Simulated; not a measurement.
According to the unnamed program at the r²SCAN+D4 level (PAW), TiSeS in the trigonal phase (P3m1; Ti on 1b, Se on 1c, S on 1a) relaxes to a = 3.478 Å, c = 5.992 Å. Ti has 6 nearest neighbours from 2.41 Å (octahedral); Se has 3 nearest neighbours from 2.56 Å (trigonal pyramidal); S has 3 nearest neighbours from 2.41 Å (trigonal pyramidal). Against the elements it lies at -1.42 eV/atom, with no fitted shifts.

Electronic character: metallic (no gap). Gap from r²SCAN+D4 with spin–orbit coupling: none (metallic).

The bulk modulus is 26.6 GPa. The highest mode at Γ lies at 359 cm⁻¹. Bader charges are Ti +1.78, Se -0.80, S -0.97 e.

The workflow started from a Materials Project entry (that database holds measured and hypothetical structures alike); the Crystallography Open Database copy checked does not list it. Whether it is the stable phase at ambient conditions was not checked. Symmetry was held in the r²SCAN+D4 relaxation; its stability against distortions is not shown here. The run is not spin-polarised. As this level gives no gap, phonon frequencies hold no LO–TO term and depend on the k-mesh and smearing (Fermi–Dirac, 0.1 eV here). The references are the lowest solids computed at this level, not always the standard phases. Scalar-relativistic: spin–orbit coupling is off unless named, which matters more the heavier the elements.

Potentials: the later of the program's two PAW sets.
